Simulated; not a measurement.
### Question
TaS₂ in space group P6_3/mmc (No. 194; Ta on 2b, S on 4f) is relaxed with plane-wave PAW PBE. What lattice parameters of the conventional cell result?

### Answer
a = 3.341 Å, c = 13.951 Å.

### Question
Give the free coordinates with the occupied sites.

### Answer
In one choice of origin and axes:

| atom | site | symmetry | x | y | z |
|---|---|---|---|---|---|
| Ta | 2b | -6m2 | 0.0000 | 0.0000 | 0.2500 |
| S | 4f | 3m. | 0.3333 | 0.6667 | 0.1380 |

### Question
Is it a metal or does it have a gap at this level?

### Answer
No gap at this level.

The first step of the workflow began from a Materials Project structure, measured or hypothetical; the Crystallography Open Database files this formula in space group No. 194, but the cells were not matched. It is not the phase usual at ambient conditions (space group No. 164). The PBE relaxation kept the symmetry of its start; its stability against distortions is not shown here. The run is not spin-polarised. The volume lies over 15 % above that of the usual cell of this phase: another minimum, or an error of the functional. A crystal of weakly bound layers computed without a dispersion correction: the cell and the soft elastic constants depend strongly on that. Spin–orbit coupling is left out wherever it is not named.

Potentials: the later of the program's two PAW sets.
